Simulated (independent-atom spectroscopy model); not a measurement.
Model calculation of the angle-resolved photoelectron peak ratio of a uniform film on a substrate, with effective attenuation lengths from TPP-2M inelastic mean free paths (nominal band gaps) corrected for elastic scattering by the single-scattering albedo, Dirac-Hartree-Slater cross sections, magic-angle geometry in the dipole approximation. Angles are from the surface normal. Film Pd (11.95 g/cm³) on SiC (3.21 g/cm³), photon energy 5414.7 eV, peaks Pd 2p3/2 (film) and Si 1s (substrate).

Attenuation lengths: 2.12 nm for the film peak in the film, 3.20 nm for the substrate peak in the film and 5.94 nm in the substrate.

**Question.** The model is R = R∞·[1 − exp(−d/(L_f cos θ))]/exp(−d/(L_s cos θ)), with L_f and L_s the lengths of the film and substrate peaks in the film, and R∞ = 2.386 the ratio of the two bulk signals. How thick is the film?

```tsv
emission angle (°)	film/substrate ratio
0	7.34
10	7.53
20	8.13
30	9.34
40	11.7
45	13.6
50	16.6
55	21.5
```

**Answer.** d = 4.1 nm. At normal emission 1 − exp(−d/L_f) = 0.856 and exp(−d/L_s) = 0.278, which gives R ≈ 7.34.
